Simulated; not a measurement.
An unnamed-code run. Input:

Unnamed-code input:
```yaml
crystal:
  lattice:
    - [5.158968467, 0.0, 0.0]
    - [-2.5794842335, 4.4677977498, 0.0]
    - [0.0, 0.0, 4.0445747353]
  atoms:
    - { symbol: La, position: [0.0, 0.0, 0.0] }
    - { symbol: Cu, position: [0.0, 0.5, 0.5] }
    - { symbol: Cu, position: [0.5, 0.0, 0.5] }
    - { symbol: Cu, position: [0.5, 0.5, 0.5] }
    - { symbol: Cu, position: [0.3333333333, 0.6666666667, 0.0] }
    - { symbol: Cu, position: [0.6666666667, 0.3333333333, 0.0] }
kpoints:
  mp_grid: { grid: [9, 9, 10] }
  band_path:
    path:
      - [[0.0, 0.0, 0.0], [0.5, 0.0, 0.0], [0.3333333333, 0.3333333333, 0.0], [0.0, 0.0, 0.0], [0.0, 0.0, 0.5], [0.5, 0.0, 0.5], [0.3333333333, 0.3333333333, 0.5], [0.0, 0.0, 0.5]]  # Γ-M-K-Γ-A-L-H-A
      - [[0.5, 0.0, 0.5], [0.5, 0.0, 0.0]]  # L-M
      - [[0.3333333333, 0.3333333333, 0.5], [0.3333333333, 0.3333333333, 0.0]]  # H-K
    npoints: 12
hamiltonian:
  xc: r2scan
  pseudopotentials: { kind: paw }
scf:
  n_extra_bands: 12
  convergence: { dr2_threshold: 0.0000000001 }
  occupations: { method: gaussian, width: 0.1 }
checkpoint: { write: metal.run }
output:
  forces: true
  stress: true
  eigenvalues: true
  cutoff_correction: 700 eV
  dos:
    e_range: [-15.0, 12.0]
    de: 0.05
    nscf_kmesh: { grid: [14, 14, 15] }
    projected: { site_lists: { cell: [Cu, La] } }
```

Output (shortened):

```
La: projections on atomic orbitals take those of the free atom [Kr 4d10] 4f0 5s2 5p6 5d1 6s2, of charge +0.00 (hamiltonian.pseudopotentials.projection_atoms) …
Pseudopotentials: kind: paw
Pseudopotential: La, paw, valence charge 11
Pseudopotential: Cu, paw, valence charge 19
Functional definition: r2SCAN
Crystal: 6 atoms, lattice volume = 93.224 Å³
Basis set: ecut = 500 eV, 2343 PW (Γ), exchange–correlation on 160×160×120 points (64 copies of the dense FFT grid, shifted against one another)
Bands: 65, of which v1, the nominal top of the filled ones, is band 53 counted from 1 (52 counted from 0)
Symmetry: 24 space group operations
Space group: P6/mmm (ITA 191), of the structure as read, at distance tolerance 4.5e-5 Å
k-points: 72 of 810
PAW frozen core: La, regenerated for the run's functional
PAW frozen core: Cu, regenerated for the run's functional
Initial wavefunctions: pseudopotential atomic-orbital guess
Eigensolver: davidson
Functional: x = r2scan, c = r2scan; τ floored in thin density (d = 2e-4 eV/Å³)
SCF iter   1: F=—  HF=-39421.824093 eV  |F-HF|=—  |Δ(HF+E_count)|=         —  Δρ=4.12e-2  dr2=1.26e0  dr2_τ=9.20e-3  ethr=1.77e-3  ⟨swp⟩=4.2  Hψ=14235  notcnv=0  defer=3
all-band conjugate gradients solve this SCF's bands
preconditioner: auto → Kerker (q_TF=auto, 2.787 Å⁻¹)
SCF iter   2: F=—  HF=-39421.824570 eV  |F-HF|=—  |Δ(HF+E_count)|=   4.77e-4  Δρ=2.32e-2  dr2=2.35e-1  dr2_τ=8.86e-3  ethr=1.19e-3  ⟨swp⟩=2.0  Hψ=7980  notcnv=0  defer=264
SCF iter   3: F=—  HF=-39421.730724 eV  |F-HF|=—  |Δ(HF+E_count)|=   9.38e-2  Δρ=1.04e-2  dr2=1.58e-1  dr2_τ=4.01e-4  ethr=2.22e-4  ⟨swp⟩=2.0  Hψ=8671  notcnv=0  defer=264
SCF iter   4: F=—  HF=-39421.704261 eV  |F-HF|=—  |Δ(HF+E_count)|=   2.65e-2  Δρ=4.54e-3  dr2=2.08e-2  dr2_τ=1.91e-4  ethr=1.49e-4  ⟨swp⟩=2.0  Hψ=5899  notcnv=0  defer=260
SCF iter   5: F=—  HF=-39421.704179 eV  |F-HF|=—  |Δ(HF+E_count)|=   8.20e-5  Δρ=4.13e-3  dr2=1.18e-2  dr2_τ=9.09e-5  ethr=1.96e-5  ⟨swp⟩=2.0  Hψ=6888  notcnv=0  defer=260
SCF iter   6: F=—  HF=-39421.704600 eV  |F-HF|=—  |Δ(HF+E_count)|=   4.20e-4  Δρ=1.57e-3  dr2=5.47e-3  dr2_τ=2.87e-5  ethr=1.11e-5  ⟨swp⟩=2.0  Hψ=7320  notcnv=0  defer=260
SCF iter   7: F=—  HF=-39421.703598 eV  |F-HF|=—  |Δ(HF+E_count)|=   1.00e-3  Δρ=3.74e-4  dr2=9.89e-5  dr2_τ=1.05e-5  ethr=5.16e-6  ⟨swp⟩=2.0  Hψ=7364  notcnv=0  defer=260
SCF iter   8: F=—  HF=-39421.703837 eV  |F-HF|=—  |Δ(HF+E_count)|=   2.40e-4  Δρ=2.03e-4  dr2=4.36e-5  dr2_τ=6.24e-7  ethr=9.33e-8  ⟨swp⟩=2.0  Hψ=8275  notcnv=0  defer=260
SCF iter  16: F=-39421.703861 eV  HF=-39421.703861 eV  |F-HF|=0.00e0  |Δ(HF+E_count)|=  2.91e-11  Δρ=8.18e-8  dr2=5.49e-12  dr2_τ=7.15e-14  ethr=1.00e-12  ⟨swp⟩=9.4  Hψ=19323  notcnv=0
SCF 1 converged in 16 iterations: F = -39421.703861 eV  dr2 = 5.49e-12
NSCF: frozen V_eff on 111 k-points
NSCF: frozen V_eff on 192 k-points
SCF converged after 16 iterations
Free energy (F): -39421.703861 eV
Harris-Foulkes:  -39421.703861 eV  (|F-HF|=0.00e0)
Internal energy: -39421.687278 eV  (E = F + TS)
E sigma→0 (E₀):  -39421.695570 eV
Entropy (-TS):   -0.016583 eV (-2.764 meV/atom)
Estimated correction to a cutoff of 700 eV: -0.006789 eV
Fermi energy:    15.102066 eV
--- Per-component energies (eV) ---
  E_band       = -2103.587603
  E_kinetic    = 1691.825494
  E_local      = -25027.992468  (includes V_loc(G=0)·N_el)
  E_nonlocal   = 2059.780297
  E_hartree    = 11203.959055
  E_xc         = -551.688085
  E_vxc        = -785.416687  (∫ρ·V_xc dr)
  E_paw        = -13820.037450  (= ΣΔE_a)
  E_vpaw       = -2503.471519  (= ΣTr[D̂ρ^β])
  E_aug_tail   = 0.000768  (compensation charges beyond the density's cutoff)
  E_vtau       = 53.768553  (kinetic-family band-sum trace: ∫τ·v_τ [+ j·A + Jᵃ·Aᵃ] dr)
  E_ewald      = -14976.097861
  E_core_change = -1.437028  (= ΣΔE_core)
  E_smearing   = -0.016583  (= −TS)
  E_closure    = 0.000000  (closes the sum)
  Σ components = -39421.703861   (vs F -39421.703861, Δ=0.00e0)
  [band-id]    e_kinetic+e_local+e_nonlocal+2·e_hartree+e_vxc+e_vpaw+e_augmentation_tail+e_vtau = -2103.587453   (vs E_band -2103.587603, Δ=1.50e-4)
--- Forces (eV/Å), atoms counted from 1 ---
  atom   1  La     0.00000000     0.00000000     0.00000000
  atom   2  Cu     0.00000000     0.00000000     0.00000000
  atom   3  Cu     0.00000000     0.00000000     0.00000000
  atom   4  Cu     0.00000000     0.00000000     0.00000000
  atom   5  Cu     0.00000000     0.00000000     0.00000000
  atom   6  Cu     0.00000000     0.00000000     0.00000000
  max |Σ_I F_I| component: 0.0 eV/Å
--- Stress (GPa, compression-positive) ---
        0.002911       0.000000       0.000000
        0.000000       0.002911       0.000000
        0.000000       0.000000      -0.004886
  P = ⅓ Tr σ = 0.0003 GPa (0.003 kbar)
  The stress holds the Pulay correction. Without it, at fixed plane waves, as pw.x and ABINIT print it: P = -0.0744 GPa
  The stress includes an estimate of the error left by incomplete SCF convergence (largest component  0.0000 GPa …
--- Band table (eV; the first three rows and the last of 72) ---
  k-point 0: bands = ["-101.7022", "-101.7011", "-101.5794", "-101.5738", "-101.5738", "-57.5396", "-57.5192", "-57.5178", "-57.5178", "-57.5143", "-57.5143", "-57.4279", "-57.4279", "-57.4074", "-57.4006", "-57.3864", "-57.3864", "-57.3739", "-57.3419", "-57.3419", "-18.6292", "-2.0332", "-2.0332", "-1.8276", "6.6324", "10.1216", "10.5869", "10.5869", "10.8066", "10.8066", "10.8476", "11.0361", "11.0757", "11.0757", "11.1506", "11.5937", "11.5937", "11.9973", "11.9973", "12.1970", "12.1970", "12.2911", "12.4255", "12.4669", "12.4669", "12.5362", "12.5362", "13.1898", "13.2469", "13.2469", "14.0452", "14.7931", "14.7931", "15.6391", "15.8041", "16.4765", "16.4765", "17.6360", "17.6360", "17.6672", "18.0300", "18.1300", "18.1300", "18.1856", "18.9060"]
  k-point 1: bands = ["-101.7021", "-101.7011", "-101.5795", "-101.5738", "-101.5738", "-57.5380", "-57.5210", "-57.5186", "-57.5186", "-57.5140", "-57.5140", "-57.4279", "-57.4279", "-57.4057", "-57.4006", "-57.3857", "-57.3857", "-57.3756", "-57.3420", "-57.3420", "-18.6263", "-2.0289", "-2.0289", "-1.8736", "6.7478", "10.1348", "10.5735", "10.5735", "10.7383", "10.8398", "10.8398", "10.9044", "11.0918", "11.0918", "11.5068", "11.6431", "11.6431", "11.9307", "11.9307", "12.2571", "12.2785", "12.2785", "12.4212", "12.4694", "12.4694", "12.5487", "12.5487", "13.1709", "13.1709", "13.1898", "14.0721", "14.7584", "14.7584", "14.8596", "16.2400", "16.2400", "16.3057", "17.6209", "17.6209", "17.6728", "17.9278", "17.9278", "17.9962", "18.2098", "19.4705"]
  k-point 2: bands = ["-101.7020", "-101.7011", "-101.5796", "-101.5738", "-101.5738", "-57.5335", "-57.5252", "-57.5204", "-57.5204", "-57.5134", "-57.5134", "-57.4282", "-57.4282", "-57.4015", "-57.4006", "-57.3839", "-57.3839", "-57.3801", "-57.3424", "-57.3424", "-18.6188", "-2.0175", "-2.0175", "-1.9913", "7.0836", "10.1546", "10.4625", "10.5358", "10.5358", "10.9380", "10.9380", "11.0446", "11.1552", "11.1552", "11.7399", "11.7399", "11.8332", "11.8332", "11.9391", "12.1609", "12.4101", "12.4127", "12.4127", "12.4796", "12.4796", "12.6086", "12.6086", "12.9639", "12.9639", "13.1899", "13.7711", "14.1611", "14.6500", "14.6500", "15.7404", "15.7404", "16.8090", "17.5753", "17.5753", "17.6875", "17.7942", "17.7942", "17.8800", "18.3715", "20.4715"]
  k-point 71: bands = ["-101.7014", "-101.7014", "-101.5768", "-101.5768", "-101.5738", "-57.5267", "-57.5267", "-57.5256", "-57.5187", "-57.5187", "-57.5112", "-57.4250", "-57.4145", "-57.4145", "-57.3861", "-57.3861", "-57.3793", "-57.3689", "-57.3689", "-57.3473", "-18.5951", "-2.2477", "-2.0424", "-2.0424", "9.7011", "9.7011", "10.2423", "10.2423", "10.7561", "10.9379", "11.1863", "11.2049", "11.2049", "11.3409", "11.3409", "11.6507", "11.6507", "11.8403", "11.9990", "11.9990", "12.1838", "12.2653", "12.3083", "12.3083", "12.3960", "12.4468", "12.5008", "12.5008", "12.7638", "12.9541", "12.9541", "13.9447", "13.9447", "14.8584", "15.6552", "17.2364", "17.2364", "17.4843", "17.6546", "17.7193", "17.7193", "17.8778", "18.4828", "18.4828", "18.5531"]
  band table: 65 of 65 bands, residual norms ≤ 1.0e-3 eV
```

Cost: roughly 2.8 core-minutes on shared cores.

The workflow started from a Materials Project entry (that database holds measured and hypothetical structures alike); the Crystallography Open Database copy checked does not list it. Its standing as an ambient phase is unchecked. The cell was relaxed with r²SCAN under the symmetry of its start; its stability against distortions is not shown here. The run is not spin-polarised. Axis ratios of metals converge slowly with the k-mesh, so a and c are less sure than the volume. Scalar-relativistic: spin–orbit coupling is off unless named, which matters more the heavier the elements.

Potentials: the later of the program's two PAW sets.

The unnamed code is a plane-wave DFT program.
